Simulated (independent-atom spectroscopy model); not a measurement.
# X-ray reflectivity of BN / Al₂O₃

Simulated: specular X-ray reflectivity by Parratt recursion with Névot-Croce roughness and Henke factors; no beam divergence or background; θ is the grazing angle of incidence, not 2θ. Photon energy 10000 eV; layers from the top.

```csv
layer,density (g/cm³),thickness (nm),roughness of its top (nm)
BN,1.91,1.75,0.58
Al₂O₃,3.95,substrate,0.28
```

(θ (°), log₁₀ R): (0.100, 0.00), (0.150, 0.00), (0.200, -0.01), (0.250, -0.73), (0.300, -1.39), (0.350, -1.82), (0.400, -2.17), (0.450, -2.47), (0.500, -2.75), (0.550, -3.01), (0.600, -3.27), (0.650, -3.52), (0.700, -3.77), (0.750, -4.02), (0.800, -4.28), (0.850, -4.53), (0.900, -4.78), (0.950, -4.99), (1.000, -5.13), (1.050, -5.19), (1.100, -5.20), (1.150, -5.18), (1.200, -5.16), (1.250, -5.15), (1.300, -5.14), (1.350, -5.14), (1.400, -5.16), (1.450, -5.18), (1.500, -5.21), (1.550, -5.25), (1.600, -5.29), (1.650, -5.34), (1.700, -5.39), (1.750, -5.45), (1.800, -5.51), (1.850, -5.57), (1.900, -5.64), (1.950, -5.71), (2.000, -5.78), (2.050, -5.86), (2.100, -5.93), (2.150, -6.01), (2.200, -6.09), (2.250, -6.17), (2.300, -6.24), (2.350, -6.32), (2.400, -6.40), (2.450, -6.47), (2.500, -6.54), (2.550, -6.62), (2.600, -6.69), (2.650, -6.75), (2.700, -6.82), (2.750, -6.88), (2.800, -6.95), (2.850, -7.01), (2.900, -7.07), (2.950, -7.13), (3.000, -7.19), (3.050, -7.25)

The reflectivity stays below one half from 0.25° on. Away from its ends the grid shows 1 minimum deeper than 0.02 in log₁₀ R, and log₁₀ R is -7.2 at 3.05°.
